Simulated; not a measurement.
GeO2 in space group P3_221 (No. 154; Ge on 3a, O on 6c) under volume change, DFT-LDA with PAW potentials, shape and atoms relaxed at each volume.

| V (Å³/atom) | E − E(relaxed) (meV/atom) | P (GPa) | gap on the k-mesh (eV) |
|---|---|---|---|
| 11.754 | ___ | ___ | ___ |
| 12.141 | 6.2 | 2.69 | 3.52 |
| 12.529 | 1.5 | 1.26 | 3.51 |
| 12.916 | 0.0 | 0.00 | 3.50 |
| 13.304 | 1.3 | -1.10 | 3.47 |
| 13.691 | ___ | ___ | ___ |
| 14.079 | 11.1 | -2.86 | 3.39 |

Q: Some entries are withheld; supply them.

A: 
- 11.754, E − E(relaxed) (meV/atom): 14.7
- 11.754, P (GPa): 4.39
- 11.754, gap on the k-mesh (eV): 3.52
- 13.691, E − E(relaxed) (meV/atom): 5.1
- 13.691, P (GPa): -2.04
- 13.691, gap on the k-mesh (eV): 3.43

Q: What does a third-order Birch–Murnaghan fit give for V₀, B₀ and B′?

A: V₀ = 12.91 Å³/atom, B₀ = 39.0 GPa, B′ = 3.8.

Q: How does the gap respond to pressure near equilibrium?

A: dE_g/d ln V ≈ -0.8 eV, so dE_g/dP = −(dE_g/d ln V)/B₀ ≈ 20 meV/GPa (for the gap sampled on this mesh).

Symmetry was held in the LDA relaxation; phonons on a q-mesh show no instability. Scalar-relativistic: spin–orbit coupling is off unless named, which matters more the heavier the elements.

Potentials: the later of the program's two PAW sets.
